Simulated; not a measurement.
NaYS₂:
```xyz
4
Lattice="1.9878 1.1476 6.6195 -1.9878 1.1476 6.6195 0.0000 -2.2953 6.6195" Properties=species:S:1:pos:R:3 pbc="T T T"
Na     0.0000     0.0000     0.0000
Y      0.0000     0.0000     9.9292
S      0.0000     0.0000     4.8221
S      0.0000     0.0000    15.0364
```

Relaxed with r²SCAN. Independent-particle spectrum: no excitons, no local fields, no scissors shift; 0.1 eV broadening; ε₁ of the summed bands alone.

Q: Tabulate the dielectric function from r²SCAN in a plane-wave PAW code.

A: 

| E (eV) | ε₁ xx | ε₂ xx | ε₁ zz | ε₂ zz |
|---|---|---|---|---|
| 0.0 | 5.31 | 0.00 | 4.79 | 0.00 |
| 0.4 | 5.33 | 0.00 | 4.81 | 0.00 |
| 0.8 | 5.40 | 0.00 | 4.86 | 0.00 |
| 1.2 | 5.52 | 0.00 | 4.94 | 0.00 |
| 1.6 | 5.70 | 0.00 | 5.07 | 0.00 |
| 2.0 | 5.96 | 0.00 | 5.26 | 0.00 |
| 2.4 | 6.36 | 0.00 | 5.54 | 0.00 |
| 2.8 | 7.01 | 0.00 | 5.96 | 0.00 |
| 3.2 | 8.26 | 0.00 | 6.77 | 0.00 |
| 3.6 | 12.21 | 2.30 | 9.01 | 2.30 |
| 4.0 | 10.21 | 12.32 | 6.61 | 3.31 |
| 4.4 | 2.34 | 5.20 | 6.90 | 2.95 |
| 4.8 | 3.55 | 3.06 | 5.58 | 4.49 |
| 5.2 | 5.19 | 2.87 | 5.54 | 3.90 |
| 5.6 | 7.00 | 4.43 | 5.80 | 4.17 |
| 6.0 | 5.75 | 6.46 | 6.07 | 5.07 |
| 6.4 | 5.91 | 8.51 | 5.55 | 8.43 |
| 6.8 | 1.44 | 8.05 | 1.73 | 6.50 |
| 7.2 | 0.21 | 8.94 | 2.76 | 6.42 |
| 7.6 | -0.89 | 6.18 | 0.97 | 7.63 |
| 8.0 | -1.84 | 4.77 | 0.00 | 5.83 |
| 8.4 | -0.47 | 3.25 | -0.68 | 4.99 |
| 8.8 | -0.45 | 3.62 | -0.34 | 4.21 |
| 9.2 | -0.59 | 3.76 | -0.80 | 4.01 |
| 9.6 | -0.92 | 3.07 | -1.40 | 3.18 |
| 10.0 | -0.55 | 2.73 | -0.23 | 2.74 |
| 10.4 | -0.36 | 2.30 | -0.54 | 3.07 |
| 10.8 | -0.29 | 2.56 | -0.66 | 2.73 |
| 11.2 | -0.83 | 2.65 | -1.14 | 2.26 |
| 11.6 | -0.64 | 2.12 | -0.57 | 1.98 |
| 12.0 | -0.82 | 2.13 | -0.74 | 1.82 |

Q: From ε at 4.1 eV (xx: 4.08 + 12.75i), find n, k, the normal reflectivity and the absorption coefficient.

A: n = 2.96, k = 2.157, R = 42 %, α = 2kE/ħc = 900000 cm⁻¹.

With all bands, ε∞ without local fields is 5.35 (xx = yy), 4.83 (zz).

Space group R-3m. The workflow started from a Materials Project entry (that database holds measured and hypothetical structures alike); the Crystallography Open Database files this formula in space group No. 166, but the cells were not matched. Whether it is the stable phase at ambient conditions was not checked. The cell was relaxed with r²SCAN under the symmetry of its start; whether a distortion lowers the energy is not shown. The run is not spin-polarised. Spin–orbit coupling is left out wherever it is not named.

Potentials: the later of the program's two PAW sets.
